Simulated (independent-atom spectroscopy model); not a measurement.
BaSi₆: electron backscattering and penetration

Material: BaSi₆, density 3.657 g/cm³ (from a cell in the Crystallography Open Database). Monte Carlo simulation with 6000 electron tracks, free-atom Dirac elastic cross sections and the Joy-Luo stopping power; no straggling, secondaries or channelling.

Beam tilt 60° from the normal.

```
beam (keV)  backscatter coefficient  mean exit energy / beam energy  depth holding 99 % of tracks (nm)  median deposition depth (nm)  radius holding 90 % of exits (nm)
         2                     0.45                            0.71                                 56                            13                                 38
         7                     0.49                            0.75                                400                           100                                260
        50                     0.51                            0.79                              10000                          2800                               6400
```

Run: 1.8 s of CPU time on 1 thread of Intel(R) Xeon(R) Processor @ 2.60GHz (shared host), peak memory 0.87 GiB.
